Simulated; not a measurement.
Input:

Input:
```yaml
crystal:
  lattice:
    - [3.2972023871, 0.0, 0.0]
    - [-1.6486011936, 2.8554610287, 0.0]
    - [0.0, 0.0, 10.5546451518]
  atoms:
    - { symbol: Ga, position: [0.3333333333, 0.6666666667, 0.0135009884] }
    - { symbol: N, position: [0.3333333333, 0.6666666667, 0.1879224376] }
    - { symbol: Zn, position: [0.6666666667, 0.3333333333, 0.2449764579] }
    - { symbol: O, position: [0.6666666667, 0.3333333333, 0.443934765] }
    - { symbol: Zn, position: [0.3333333333, 0.6666666667, 0.4917118319] }
    - { symbol: O, position: [0.3333333333, 0.6666666667, 0.6912276474] }
    - { symbol: Zn, position: [0.6666666667, 0.3333333333, 0.7371494503] }
    - { symbol: O, position: [0.6666666667, 0.3333333333, 0.9392804217] }
kpoints:
  mp_grid: { grid: [14, 14, 4] }
  band_path:
    path:
      - [[0.0, 0.0, 0.0], [0.5, 0.0, 0.0], [0.3333333333, 0.3333333333, 0.0], [0.0, 0.0, 0.0], [0.0, 0.0, 0.5], [0.5, 0.0, 0.5], [0.3333333333, 0.3333333333, 0.5], [0.0, 0.0, 0.5]]  # Γ-M-K-Γ-A-L-H-A
      - [[0.5, 0.0, 0.5], [0.5, 0.0, 0.0]]  # L-M
      - [[0.3333333333, 0.3333333333, 0.5], [0.3333333333, 0.3333333333, 0.0]]  # H-K
    npoints: 12
basis: { xc_grid: 2 }
hamiltonian:
  xc: pbe
  pseudopotentials: { paw: { folder: ./paw }, kind: paw }
scf:
  n_extra_bands: 16
  convergence: { dr2_threshold: 0.0000000001 }
  occupations: { method: gaussian, width: 0.05 }
checkpoint: { write: metal.run }
output:
  forces: true
  stress: true
  eigenvalues: true
  cutoff_correction: 700 eV
  dos:
    e_range: [-15.0, 12.0]
    de: 0.05
    nscf_kmesh: { grid: [22, 22, 6] }
    projected: { site_lists: { cell: [Ga, N, O, Zn] } }
```

Output (shortened):

```
Pseudopotential: Ga, paw, valence charge 13
Pseudopotential: N, paw, valence charge 5
Pseudopotential: Zn, paw, valence charge 12
Pseudopotential: O, paw, valence charge 6
Functional definition: PBE
Crystal: 8 atoms, lattice volume = 99.372 Å³
Basis set: ecut = 420 eV, 1979 PW (Γ), exchange–correlation on 48×48×144 points (8 copies of the dense FFT grid, shifted against one another)
Bands: 52, of which v1, the nominal top of the filled ones, is band 36 counted from 1 (35 counted from 0)
Symmetry: 6 space group operations
Space group: P3m1 (ITA 156), of the structure as read, at distance tolerance 4.6e-5 Å
k-points: 88 of 784 (time reversal used)
SCF iter   1: F=—  HF=-15831.823864 eV  |F-HF|=—  |Δ(HF+E_count)|=         —  Δρ=1.22e-1  dr2=1.92e1  ethr=3.10e-3  ⟨swp⟩=6.0  Hψ=20912  notcnv=0  defer=260
preconditioner: auto → Resta (q_TF=auto, 2.586 Å⁻¹)
SCF iter   2: F=—  HF=-15828.827723 eV  |F-HF|=—  |Δ(HF+E_count)|=    3.00e0  Δρ=4.77e-2  dr2=6.47e0  ethr=3.10e-3  ⟨swp⟩=2.5  Hψ=8726  notcnv=0  defer=882
SCF iter   3: F=—  HF=-15827.716070 eV  |F-HF|=—  |Δ(HF+E_count)|=    1.11e0  Δρ=2.41e-2  dr2=1.70e0  ethr=3.10e-3  ⟨swp⟩=2.2  Hψ=8119  notcnv=0  defer=890
SCF iter   4: F=—  HF=-15827.383559 eV  |F-HF|=—  |Δ(HF+E_count)|=   3.33e-1  Δρ=1.47e-2  dr2=1.42e-1  ethr=2.36e-3  ⟨swp⟩=2.9  Hψ=7681  notcnv=0  defer=954
SCF iter   5: F=—  HF=-15827.378551 eV  |F-HF|=—  |Δ(HF+E_count)|=   5.01e-3  Δρ=5.83e-3  dr2=8.56e-2  ethr=1.97e-4  ⟨swp⟩=2.4  Hψ=7443  notcnv=0  defer=896
SCF iter   6: F=—  HF=-15827.362765 eV  |F-HF|=—  |Δ(HF+E_count)|=   1.58e-2  Δρ=1.92e-3  dr2=8.65e-3  ethr=1.19e-4  ⟨swp⟩=2.2  Hψ=7161  notcnv=0  defer=898
SCF iter   7: F=—  HF=-15827.361844 eV  |F-HF|=—  |Δ(HF+E_count)|=   9.21e-4  Δρ=8.51e-4  dr2=1.25e-3  ethr=1.20e-5  ⟨swp⟩=2.4  Hψ=7904  notcnv=0  defer=884
SCF iter   8: F=—  HF=-15827.361953 eV  |F-HF|=—  |Δ(HF+E_count)|=   1.09e-4  Δρ=3.07e-4  dr2=2.60e-4  ethr=1.74e-6  ⟨swp⟩=2.9  Hψ=6502  notcnv=0  defer=884
SCF iter  16: F=-15827.361974 eV  HF=-15827.361974 eV  |F-HF|=2.55e-11  |Δ(HF+E_count)|=  1.69e-10  Δρ=3.37e-7  dr2=6.93e-11  ethr=1.00e-12  ⟨swp⟩=12.6  Hψ=27260  notcnv=0
SCF 1 converged in 16 iterations: F = -15827.361974 eV  dr2 = 6.93e-11
NSCF: frozen V_eff on 111 k-points
NSCF: frozen V_eff on 288 k-points
SCF converged after 16 iterations
Free energy (F): -15827.361974 eV
Harris-Foulkes:  -15827.361974 eV  (|F-HF|=2.55e-11)
Internal energy: -15827.360576 eV  (E = F + TS)
E sigma→0 (E₀):  -15827.361275 eV
Entropy (-TS):   -0.001398 eV (-0.175 meV/atom)
Estimated correction to a cutoff of 700 eV: -0.035553 eV
Fermi energy:    8.621768 eV
--- Per-component energies (eV) ---
  E_band       = 39.241914
  E_kinetic    = 1180.330422
  E_local      = -8259.458976  (includes V_loc(G=0)·N_el)
  E_nonlocal   = 2574.058389
  E_hartree    = 3464.385811
  E_xc         = -568.596530
  E_vxc        = -553.030801  (∫ρ·V_xc dr)
  E_paw        = -8309.487508  (= ΣΔE_a)
  E_vpaw       = -1831.431266  (= ΣTr[D̂ρ^β])
  E_aug_tail   = 0.002141  (compensation charges beyond the density's cutoff)
  E_ewald      = -5908.594325
  E_smearing   = -0.001398  (= −TS)
  E_closure    =  0.000000  (closes the sum)
  Σ components = -15827.361974   (vs F -15827.361974, Δ=0.00e0)
  [band-id]    e_kinetic+e_local+e_nonlocal+2·e_hartree+e_vxc+e_vpaw+e_augmentation_tail = 39.241531   (vs E_band 39.241914, Δ=-3.83e-4)
--- Forces (eV/Å), atoms counted from 1 ---
  atom   1  Ga     0.00000000     0.00000000    -0.00080779
  atom   2  N      0.00000000     0.00000000     0.00065752
  atom   3  Zn     0.00000000     0.00000000    -0.00005061
  atom   4  O      0.00000000     0.00000000    -0.00008966
  atom   5  Zn     0.00000000     0.00000000    -0.00079349
  atom   6  O      0.00000000     0.00000000     0.00047795
  atom   7  Zn     0.00000000     0.00000000    -0.00079791
  atom   8  O      0.00000000     0.00000000     0.00140218
  max |Σ_I F_I| component: 1.81e-6 eV/Å
--- Stress (GPa, compression-positive) ---
       -0.000972       0.000000       0.000000
        0.000000      -0.000972       0.000000
        0.000000       0.000000       0.005621
  P = ⅓ Tr σ = 0.0012 GPa (0.012 kbar)
--- Band table (eV; the first three rows and the last of 88) ---
  k-point 0: bands = ["-11.8180", "-10.7443", "-10.1508", "-7.4903", "-7.0102", "-7.0102", "-6.7926", "-6.7926", "-5.5354", "0.9083", "1.0806", "1.0806", "1.4976", "1.6254", "1.6254", "1.9189", "2.2203", "2.2203", "2.4225", "2.4225", "2.5996", "2.8092", …
  k-point 1: bands = ["-11.8178", "-10.7449", "-10.1503", "-7.4900", "-7.0102", "-7.0102", "-6.7926", "-6.7926", "-5.5357", "0.8962", "1.0806", "1.0806", "1.4764", "1.6255", "1.6255", "1.9368", "2.2201", "2.2201", "2.4221", "2.4221", "2.7158", "2.8099", …
  k-point 2: bands = ["-11.8177", "-10.7456", "-10.1497", "-7.4898", "-7.0102", "-7.0102", "-6.7927", "-6.7927", "-5.5360", "0.8840", "1.0805", "1.0805", "1.4588", "1.6256", "1.6256", "1.9504", "2.2199", "2.2199", "2.4218", "2.4218", "2.8104", "2.8104", …
  k-point 87: bands = ["-11.3687", "-10.2286", "-9.7174", "-7.3160", "-6.9068", "-6.8644", "-6.8425", "-6.4930", "-4.7225", "0.5463", "1.4160", "1.5742", "1.7309", "1.7654", "1.8893", "2.0241", "2.1797", "2.2357", "2.4265", "2.6098", "2.7209", "2.7581", …
```

Cost: about 5 core-minutes (a rough figure) on shared cores.

The start of the workflow was typed in or built on a structure type; neither database checked (COD, Materials Project) lists it. Its standing as an ambient phase is unchecked. The cell was relaxed with PBE under the symmetry of its start; its stability against distortions is not shown here. Scalar-relativistic: spin–orbit coupling is off unless named, which matters more the heavier the elements.

Potentials: the earlier of the program's two PAW sets.

The program is a plane-wave DFT code.
